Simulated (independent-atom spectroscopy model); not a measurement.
Simulated without chemical shifts from Dirac-Slater cross sections, dipole angular factors and TPP-2M paths; analyser transmission is flat. The TPP-2M gap parameter is set to 0, which shortens the paths if the solid is an insulator. At this photon energy non-dipole terms are ignored and TPP-2M is extrapolated. Listed are full shells bound by more than 14 eV, with kinetic energy above 150 eV and area above 1 % of the strongest (a doublet is listed only if both partners pass the cuts on binding and kinetic energy, and then whole if its stronger partner passes 1 %); Auger lines and the 2s levels of N, O and F are left out, and shallow levels are bands in real solids. Conditions: photon energy 5414.7 eV, 60° between source and analyser; density 7.164 g/cm³.

Q: Which composition gives this spectrum?

```tsv
binding energy (eV)	relative intensity
24.7	1.7
31.4	1.0
40.4	3.2
41.9	2.3
50.6	1.2
75.1	1.7
77.3	0.89
103.3	14.6
122.5	2.5
167.6	16.3
169.4	6.3
320.2	13.4
366.2	7.4
449.8	6.6
573.0	19.6
583.4	14.1
820.8	45.0
870.8	24.7
932.7	11.8
952.3	6.3
1006.0	25.0
1096.7	14.7
1409.0	42.9
1453.0	31.3
1812.0	46.4
2006.0	23.8
2206.0	17.6
4341.0	100.0
4612.0	44.7
4939.0	19.7
```

In this model the signal per atom, relative to the largest, is 0.928 for the peak at 1812.0, 1.00 for the peak at 4341.0, 0.294 for the peak at 1096.7.

A. ErCu₃Te₃
B. Er₇Cu₃Te₁₂
C. ErCuTe₂
D. Er₂Cu₃Te₂

A: C. Assignments: 24.7 Er 5p3/2, 31.4 Er 5p1/2, 40.4 Te 4d5/2, 41.9 Te 4d3/2, 50.6 Er 5s, 75.1 Cu 3p3/2, 77.3 Cu 3p1/2, 103.3 Te 4p, 122.5 Cu 3s, 167.6 Er 4d, 169.4 Te 4s, 320.2 Er 4p3/2, 366.2 Er 4p1/2, 449.8 Er 4s, 573.0 Te 3d5/2, 583.4 Te 3d3/2, 820.8 Te 3p3/2, 870.8 Te 3p1/2, 932.7 Cu 2p3/2, 952.3 Cu 2p1/2, 1006.0 Te 3s, 1096.7 Cu 2s, 1409.0 Er 3d5/2, 1453.0 Er 3d3/2, 1812.0 Er 3p3/2, 2006.0 Er 3p1/2, 2206.0 Er 3s, 4341.0 Te 2p3/2, 4612.0 Te 2p1/2, 4939.0 Te 2s. Intensity over signal per atom gives Er 46.4/0.928 ≈ 50, Te 100.0/1.00 ≈ 100, Cu 14.7/0.294 ≈ 50, in the ratio 1 : 2 : 1.
